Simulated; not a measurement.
**Property card for BaO2**

BaO₂:
```xyz
3
Lattice="-1.9177 1.9177 3.4613 1.9177 -1.9177 3.4613 1.9177 1.9177 -3.4613" Properties=species:S:1:pos:R:3 pbc="T T T"
Ba     0.0000     0.0000     0.0000
O      0.0000     0.0000     4.2071
O      0.0000     0.0000     2.7155
```

Space group I4/mmm (No. 139), MoSi2 or CaC2 type; conventional cell a = b = 3.8355 Å, c = 6.9226 Å, α = β = γ = 90.00°.

Method: PBE (plane waves, PAW). Geometry: relaxed at this level of theory. Other levels are named where they apply.

Cell and energy:

```json
{
 "volume_per_atom": "16.97 Å³",
 "density": "5.52 g/cm³",
 "Formation energy from the elements (no fitted shifts)": "-1.87 eV/atom"
}
```

Electronic structure:

```json
{
  "band_gap": "2.31 eV (direct)",
  "valence_band_maximum": "at M",
  "conduction_band_minimum": "at M",
  "electron_effective_mass": "0.45, 0.45, 1.6 mₑ (principal values)"
}
```

Mechanics:

```json
{
  "Bulk modulus (Birch–Murnaghan fit)": "65.1 GPa",
  "Pressure derivative B′": "5.7"
}
```

The workflow started from an entry of the Crystallography Open Database (COD). Its standing as an ambient phase is unchecked. Symmetry was held in the PBE relaxation; whether a distortion lowers the energy is not shown. The references are the lowest solids computed at this level, not always the standard phases (solids in place of the gases). Scalar-relativistic: spin–orbit coupling is off unless named, which matters more the heavier the elements.

Potentials: the later of the program's two PAW sets.
